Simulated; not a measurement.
**BaMgTeS: settings compared**

input.yaml:

```yaml
crystal:
  lattice:
    - [4.412662, 0.0, 0.0]
    - [2.206331, -7.158283, 0.0]
    - [0.0, 0.0, -6.813514]
  atoms:
    - { symbol: Ba, position: [0.39205, 0.2159, 0.75] }
    - { symbol: Ba, position: [0.60795, 0.7841, 0.25] }
    - { symbol: Mg, position: [0.09778, 0.80444, 0.75] }
    - { symbol: Mg, position: [0.90222, 0.19556, 0.25] }
    - { symbol: S, position: [0.69394, 0.61212, 0.75] }
    - { symbol: S, position: [0.30606, 0.38788, 0.25] }
    - { symbol: Te, position: [0.0, 0.0, 0.0] }
    - { symbol: Te, position: [0.0, 0.0, 0.5] }
  symmetry: { tolerance: 0.0003 }
kpoints:
  mp_grid: { grid: [4, 4, 3], shift: [0, 0, 0] }
magnetization:
  spin_polarized: false
scf:
  occupations: { method: fermi_dirac }
hamiltonian:
  pseudopotentials: { kind: paw }
  xc: pbe
basis:
  ecutwfc: 420
output:
  forces: true
  stress: true
  eigenvalues: true
```

Launch command:

```bash
dft run input.yaml --threads 1 --pin off --max-ram 2560MiB --backend cpu --events-out ev --progress --plain --runs-dir out
```

Origin of the cell: a known structure type with other elements, at an estimated volume, so it need not be a known compound.

The smearing width isn't typed, so it takes its default of 0.1 eV.

Output of this run (shortened):

```
Pseudopotentials: kind: paw
Pseudopotential: Ba, paw, valence charge 10, recommended cutoff 420 eV (normal), Ba.paw
Pseudopotential: Mg, paw, valence charge 10, recommended cutoff 420 eV (normal), Mg.paw
Pseudopotential: S, paw, valence charge 6, recommended cutoff 420 eV (normal), S.paw
Pseudopotential: Te, paw, valence charge 16, recommended cutoff 420 eV (normal), Te.paw
Functional definition: PBE
  exchange = pbe_x(kappa = kappa, mu = beta*pi^2/3)
  correlation = pbe_c(beta = beta)
Crystal: 8 atoms, lattice volume = 215.219 Å³
Basis set: ecut = 420 eV, 4211 PW (Γ), exchange–correlation on 60×108×96 points (8 copies of the dense FFT grid, shifted against one another)
Bands: 51, of which v1, the nominal top of the filled ones, is band 42 counted from 1 (41 counted from 0)
Symmetry: 8 space group operations
[… 10 lines left out …]
Initial density: superposition of atomic densities (neutral atoms: chi_scale 0, normalization atom), corrected by the library's trained network
Functional: x = pbe(κ = 0.804, μ = 0.219515), c = pbe(β = 0.066725)
SCF iter   1: F=—  HF=-31514.841264 eV  Δρ=2.26e-3  dr2=2.97e-2
SCF iter   2: F=—  HF=-31514.836287 eV  Δρ=1.14e-3  dr2=6.15e-3
SCF iter   3: F=—  HF=-31514.835223 eV  Δρ=2.89e-4  dr2=2.49e-4
SCF iter   4: F=—  HF=-31514.835237 eV  Δρ=8.93e-5  dr2=2.32e-5
SCF iter   5: F=—  HF=-31514.835481 eV  Δρ=2.80e-5  dr2=2.94e-6
SCF iter   6: F=—  HF=-31514.835482 eV  Δρ=8.40e-6  dr2=1.98e-7
SCF iter   7: F=-31514.835483 eV  HF=-31514.835483 eV  Δρ=2.27e-6  dr2=1.81e-8
SCF 1 converged in 7 iterations: F = -31514.835483 eV  dr2 = 1.81e-8
SCF converged after 7 iterations
Free energy (F): -31514.835483 eV
Harris-Foulkes:  -31514.835483 eV  (|F-HF|=1.18e-8)
Internal energy: -31514.834035 eV  (E = F + TS)
E sigma→0 (E₀):  -31514.834759 eV
Entropy (-TS):   -0.001448 eV (-0.181 meV/atom)
Fermi energy:    8.762534 eV
--- Per-component energies (eV) ---
  E_band       = -1254.130830
  E_kinetic    = 1089.622715
  E_local      = -8604.456231  (includes V_loc(G=0)·N_el)
  E_nonlocal   = -254.933675
  E_hartree    = 4077.171238
  E_xc         = -851.087835
  E_vxc        = -748.043006  (∫ρ·V_xc dr)
  E_paw        = -21559.159304  (= ΣΔE_a)
  E_vpaw       = -890.661797  (= ΣTr[D̂ρ^β])
  E_aug_tail   = -0.000367  (compensation charges beyond the density's cutoff)
  E_ewald      = -5411.990575
  E_smearing   = -0.001448  (= −TS)
  Σ components = -31514.835483   (vs F -31514.835483, Δ=0.00e0)
--- Forces (eV/Å), atoms counted from 1 ---
  atom   1  Ba     0.000000    -2.870194     0.000000
  atom   2  Ba    -0.000000     2.870194     0.000000
  atom   3  Mg     0.000000     8.910751     0.000000
  atom   4  Mg    -0.000000    -8.910751    -0.000000
  atom   5  S     -0.000000    -0.200456    -0.000000
  atom   6  S      0.000000     0.200456     0.000000
  atom   7  Te    -0.000000     0.000000     0.000000
  atom   8  Te    -0.000000     0.000000     0.000000
  max |Σ_I F_I| component: 0.0 eV/Å
--- Stress (GPa, compression-positive) ---
        5.494949      -0.000000      -0.000000
       -0.000000      18.466451       0.000000
       -0.000000       0.000000      34.354104
  P = ⅓ Tr σ = 19.4385 GPa (194.385 kbar)
```

The same input was run again with these changes:

1. `crystal.symmetry` { tolerance: 0.0003 } → { detect: false }; `kpoints.mp_grid.grid` [4, 4, 3] → [3, 3, 2]
2. `hamiltonian.xc` pbe → r2scan
3. `hamiltonian.xc` pbe → lda; `kpoints.mp_grid.grid` [4, 4, 3] → [2, 2, 2]
4. `scf.max_iter` default → 3

| run | end | SCF iterations | P (GPa) | max force component (eV/Å) | moment (μB) | ΔE(σ→0) (meV/atom) |
| --- | --- | --- | --- | --- | --- | --- |
| base | converged | 7 | 19.44 | 8.911 | – | 0 |
| 1 | converged | 7 | 19.61 | 8.881 | – | 14.98 |
| 2 | converged | 7 | 19.57 | 9.059 | – | – |
| 3 | converged | 7 | 15.33 | 8.406 | – | – |
| 4 | SCF not converged | 3 | – | – | – | – |

Energies are compared only where functional, datasets, charge and starting cell are the same.

Not properties of the system: run 1 (too coarse or loose: `kpoints.mp_grid.grid` = [3, 3, 2]), run 3 (too coarse or loose: `kpoints.mp_grid.grid` = [2, 2, 2]).

Caveats of the base run: no spin-orbit coupling, though heavy elements are present; the given cell is far from equilibrium, with atoms too close or a volume far off.

Run 2: the cutoff lies below the datasets' advice.
Run 3: the k mesh is coarse if the cell is a metal.

Time of the base run: 10 s of wall time on 1 CPU thread(s) of a shared host, from the program's own first density.
